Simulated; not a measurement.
A starting guess for La2O3:

```
CELL_PARAMETERS angstrom
      3.93800     0.00000     0.00000
     -1.96900     3.41041     0.00000
      0.00000     0.00000     6.13600
ATOMIC_POSITIONS crystal
  La 0.33333 0.66667 0.24670
  La 0.66667 0.33333 0.75330
  O  0.00000 0.00000 0.00000
  O  0.33333 0.66667 0.64700
  O  0.66667 0.33333 0.35300
```

**Question.** What pressure and largest force component does PBEsol (plane waves, PAW) find here?

**Answer.** -3.8 GPa and 0.07 eV/Å.

**Question.** Cell and atoms are relaxed under the start's symmetry. What changes?

**Answer.** The volume shrinks by 3.2 % and the energy changes by -6 meV/atom; space group P-3m1. Structure at the end of this first relaxation, on a coarse k-mesh:
```
CELL_PARAMETERS angstrom
      3.90593     0.00000     0.00000
     -1.95297     3.38264     0.00000
      0.00000     0.00000     6.04068
ATOMIC_POSITIONS crystal
  La 0.33333 0.66667 0.24536
  La 0.66667 0.33333 0.75464
  O  0.00000 0.00000 0.00000
  O  0.33333 0.66667 0.64599
  O  0.66667 0.33333 0.35401
```

Symmetry was held in the PBEsol relaxation. Spin–orbit coupling is left out wherever it is not named.

Potentials: the later of the program's two PAW sets.
